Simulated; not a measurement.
An input:

Input:
```yaml
crystal:
  lattice:
    - [-2.115, 2.115, 2.115]
    - [2.115, -2.115, 2.115]
    - [2.115, 2.115, -2.115]
  atoms:
    - { symbol: Na, position: [0.0, 0.0, 0.0] }
kpoints:
  mp_grid: { grid: [11, 11, 11] }
basis: { xc_grid: 2 }
hamiltonian:
  xc: pbe
  pseudopotentials: { paw: { folder: ./paw }, kind: paw }
scf:
  occupations: { method: gaussian, width: 0.1 }
relax:
  f_tol: 0.02
  max_steps: 150
  cell: {}
output: { eigenvalues: true }
```

**Question.** How many symmetry operations and irreducible k-points will the run report?

**Answer.** 48 operations, 56 of 1331 k-points.

**Question.** With a cutoff of 420 eV, how many plane waves at Γ?

**Answer.** 683.

It took roughly 7 core-seconds on shared server cores.

Space group Im-3m (bcc (W type)). The cell was relaxed with PBE under the symmetry of its start.

Potentials: the earlier of the program's two PAW sets.

The program is a plane-wave DFT code.
